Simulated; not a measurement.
One crystal and one scan (energy against volume) at two levels, PBE-D3(BJ) (plane waves to 420 eV, PAW, scalar-relativistic) and r2SCAN+rVV10 (plane waves to 500 eV, PAW, scalar-relativistic), each from its own relaxed cell and on its own mesh.

The crystal is PbI₂ (space group R-3m); the cell is scaled evenly about its relaxed volume V₀.

E stands for the smeared free energy. PbI2 was relaxed with its symmetry unable to fall. Spin-orbit coupling is left out, though I and Pb are heavy. With the shape held, the modulus is that of even scaling; a crystal free to change shape is softer. Both scans cover V/V₀ from 0.900 to 1.100.

```tsv
quantity	run 1	run 2
Lattice constant a (Å)	4.561	4.552
Lattice constant c (Å)	21.28	21.17
Relaxed volume (Å³/atom)	42.61	42.21
Pressure at the smallest volume (GPa)	2.18	2.05
Energy cost of the largest compression (meV/atom)	25.2	23.5
Energy cost of the largest expansion (meV/atom)	14.8	13.7
Bulk modulus at fixed cell shape B₀ (third-order Birch-Murnaghan fit) (GPa)	14.4	13.5
```

Task: Which run is which level?

Result: Run 2 is PBE-D3(BJ), run 1 is r2SCAN+rVV10. PBE-D3(BJ) gives the lower value for: lattice constant c; relaxed volume; pressure at the smallest volume; energy cost of the largest compression; energy cost of the largest expansion; bulk modulus at fixed cell shape B₀. They agree on: lattice constant a (within 0.2 %). Neither level is exact: the differences show how much the result hangs on the functional.

(A scan under strain: stresses follow from slopes of the energy per volume, elastic moduli from its curvatures.)
